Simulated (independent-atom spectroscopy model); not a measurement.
BaHg: photoelectron survey

Material: BaHg, density 7.691 g/cm³ (from a DFT-relaxed cell). Simulated survey. Each area is atoms × Dirac-Hartree-Slater cross section × dipole angular factor (unpolarised light) × TPP-2M mean free path, with flat transmission and tabulated elemental binding energies, so there are no chemical shifts. The TPP-2M gap parameter is set to 0, which shortens the paths if the solid is an insulator. At this photon energy non-dipole terms are ignored and TPP-2M is extrapolated. Listed are full shells bound by more than 14 eV, with kinetic energy above 150 eV and area above 1 % of the strongest (a doublet is listed only if both partners pass the cuts on binding and kinetic energy, and then whole if its stronger partner passes 1 %); Auger lines and the 2s levels of N, O and F are left out, and shallow levels are bands in real solids.

Conditions: photon energy 9251.7 eV, 54.7° between source and analyser.

Peaks as binding energy (eV) (assignment, relative intensity): 64.5 (Hg 5p3/2, 4.7), 83.1 (Hg 5p1/2, 2.9), 89.9 (Ba 4d5/2, 1.8), 92.6 (Ba 4d3/2, 1.3), 99.9 (Hg 4f7/2, 1.8), 104.0 (Hg 4f5/2, 1.5), 127.0 (Hg 5s, 2.9), 178.6 (Ba 4p3/2, 6.4), 192.0 (Ba 4p1/2, 3.8), 253.5 (Ba 4s, 5.0), 358.8 (Hg 4d5/2, 17.1), 378.2 (Hg 4d3/2, 13.2), 576.6 (Hg 4p3/2, 25.9), 680.2 (Hg 4p1/2, 15.2), 780.5 (Ba 3d5/2, 9.0), 795.7 (Ba 3d3/2, 6.6), 802.2 (Hg 4s, 13.0), 1063.0 (Ba 3p3/2, 28.8), 1137.0 (Ba 3p1/2, 16.7), 1293.0 (Ba 3s, 19.6), 2295.0 (Hg 3d5/2, 68.6), 2385.0 (Hg 3d3/2, 52.0), 2847.0 (Hg 3p3/2, 86.0), 3279.0 (Hg 3p1/2, 46.3), 3562.0 (Hg 3s, 33.8), 5247.0 (Ba 2p3/2, 100.0), 5624.0 (Ba 2p1/2, 54.8), 5989.0 (Ba 2s, 43.0).

Problem. How do the shares of the listed intensity compare with the atomic fractions?

Solution. Hg: 56.5 % of the intensity, 50.0 % of the atoms; Ba: 43.5 % of the intensity, 50.0 % of the atoms. Subshell cross sections and mean free paths differ from peak to peak.
